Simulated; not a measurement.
GaN (wurtzite, P6_3mc) at seven volumes, PBE (plane waves, PAW), shape and atoms relaxed at each. One row is withheld.

| V (Å³/atom) | P (GPa) | gap on the k-mesh (eV) |
|---|---|---|
| 10.701 | 19.98 | 2.34 |
| 11.054 | ? | ? |
| 11.407 | 5.63 | 1.91 |
| 11.759 | 0.02 | 1.71 |
| 12.112 | -4.74 | 1.51 |
| 12.465 | -8.79 | 1.33 |
| 12.818 | -12.21 | 1.14 |

Task: Fit the shown pressures and predict the withheld one.

Result: P = (3/2)B₀(x^(7/2) − x^(5/2))[1 + (3/4)(B′ − 4)(x − 1)] with x = (V₀/V)^(2/3). Least squares on the six rows gives V₀ = 11.761 Å³/atom, B₀ = 172 GPa, B′ = 4.42. At V = 11.054, x = 1.0422 and P = 12.23 GPa. The run itself gave 12.22 GPa.

Task: Do the same for the gap.

Result: A parabola in y = ln(V/V₀) gives E_g = 1.71 + (-6.6)y + (1)y² eV; at y = -0.0620 that is 2.12 eV. The run gave 2.12 eV.

The PBE relaxation kept the symmetry of its start. Spin–orbit coupling is left out wherever it is not named.

Potentials: the earlier of the program's two PAW sets.
